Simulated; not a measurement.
HgTe:
```
CELL_PARAMETERS angstrom
      4.74021     0.00000     0.00000
     -2.37010     4.10514     0.00000
      0.00000     0.00000    10.40288
ATOMIC_POSITIONS crystal
  Hg 0.68470 0.68470 0.00000
  Hg 0.31530 0.00000 0.66667
  Hg 0.00000 0.31530 0.33333
  Te 0.51165 0.51165 0.50000
  Te 0.48835 0.00000 0.16667
  Te 0.00000 0.48835 0.83333
```

PBE (plane waves, PAW) gives a gap of 0.63 eV without spin–orbit coupling, maximum at A, minimum at Γ.

**Question.** What happens when spin–orbit coupling is switched on?

**Answer.** The gap drops by 0.06 eV, to 0.57 eV; maximum off the standard path, at k = (-0.068, 0.005, -0.026), minimum on the Γ–A line, 5 % of the way from Γ.

Space group P3_221. The first step of the workflow began from a Materials Project structure, measured or hypothetical; the Crystallography Open Database copy checked does not list it. It is not the phase usual at ambient conditions (space group No. 216). Symmetry was held in the PBE relaxation; of distortions, only those at the zone centre were tested.

Potentials: the later of the program's two PAW sets.
